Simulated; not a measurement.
A starting guess for AlPt$_{3}$C:

```
CELL_PARAMETERS angstrom
      4.10460     0.00000     0.00000
      0.00000     4.10460     0.00000
      0.00000     0.00000     4.10460
ATOMIC_POSITIONS crystal
  Al 0.00000 0.00000 0.00000
  Pt 0.00000 0.50000 0.50000
  Pt 0.50000 0.00000 0.50000
  Pt 0.50000 0.50000 0.00000
  C  0.50000 0.50000 0.50000
```

**Question.** What pressure does r²SCAN in a plane-wave PAW code find here?

**Answer.** 8.2 GPa.

**Question.** Cell and atoms are relaxed under the start's symmetry. What changes?

**Answer.** The volume grows by 3.5 % and the energy changes by -12 meV/atom; space group Pm-3m. Structure at the end of this first relaxation, on a coarse k-mesh:
```
CELL_PARAMETERS angstrom
      4.15143     0.00000     0.00000
      0.00000     4.15143     0.00000
      0.00000     0.00000     4.15143
ATOMIC_POSITIONS crystal
  Al 0.00000 0.00000 0.00000
  Pt 0.00000 0.50000 0.50000
  Pt 0.50000 0.00000 0.50000
  Pt 0.50000 0.50000 0.00000
  C  0.50000 0.50000 0.50000
```

The start of the workflow was typed in or built on a structure type; neither database checked (COD, Materials Project) lists it. Whether it is the stable phase at ambient conditions was not checked. The cell was relaxed with r²SCAN under the symmetry of its start; its stability against distortions is not shown here. The run is not spin-polarised. Its formation energy is positive at this level, so the cell may be metastable or incomplete. Spin–orbit coupling is left out wherever it is not named.

Potentials: the earlier of the program's two PAW sets. The files were generated under PBE; for other functionals the program regenerates the frozen cores, and for LDA and PBEsol the local potential too.
